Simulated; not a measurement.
TiCdO$_{3}$ (space group R-3)

```
CELL_PARAMETERS angstrom
      2.61559     1.51011     4.93426
     -2.61559     1.51011     4.93426
      0.00000    -3.02022     4.93426
ATOMIC_POSITIONS crystal
  Ti 0.85041 0.85041 0.85041
  Ti 0.14959 0.14959 0.14959
  Cd 0.63658 0.63658 0.63658
  Cd 0.36342 0.36342 0.36342
  O  0.80348 0.43766 0.03631
  O  0.19652 0.56234 0.96369
  O  0.03631 0.80348 0.43766
  O  0.96369 0.19652 0.56234
  O  0.43766 0.03631 0.80348
  O  0.56234 0.96369 0.19652
```

E(V) scan at fixed shape, V₀ the volume above. The atoms relax within the cell's symmetry.

All values below come from PBEsol (plane waves to 420 eV, PAW, scalar-relativistic). k mesh 8×8×8 (Γ-centred), Fermi-Dirac smearing 0.05 eV. E stands for the smeared free energy. Stress and pressure are positive under compression. With the shape held, the modulus is that of even scaling; a crystal free to change shape is softer. TiCdO3 is run without spin polarisation. TiCdO3 was relaxed with its symmetry unable to fall. ΔE is measured from the relaxed starting cell.

| V (Å³/atom) | ΔE (meV/atom) |
|---|---|
| 9.823 | 217.0 |
| 10.197 | 130.8 |
| 10.571 | 69.1 |
| 10.945 | 28.9 |
| 11.319 | 6.8 |
| 11.694 | 0.0 |
| 12.068 | 6.0 |
| 12.442 | 22.7 |
| 12.816 | 48.1 |
| 13.190 | 80.7 |
| 13.565 | withheld |

Q: Fit a third-order Birch-Murnaghan form (E₀, V₀, B₀, B₀′ free) to the given rows and predict ΔE at V = 13.565.

A: Least squares on the 10 given rows: ΔE = E₀ + (9V₀B₀/16)·y²·[2 + (B₀′ − 4)y], y = (V₀/V)^(2/3) − 1, with V₀ = 11.700 Å³/atom, B₀ = 169.1 GPa (160.2 GPa = 1 eV/Å³; the term in eV is multiplied by 1000), B₀′ = 4.37, E₀ = 0.14 meV/atom; root-mean-square residual 0.25 meV/atom. At 13.565 the fit gives 120.5 meV/atom; the calculation gives 118.8 meV/atom, so the extrapolation is off by 1.7 (+1.4 %). For the pressure the fit gives -18.1 GPa against the computed -17.2 GPa.

(Under strain, the slope of the energy per volume gives the stress and its curvature an elastic modulus.)
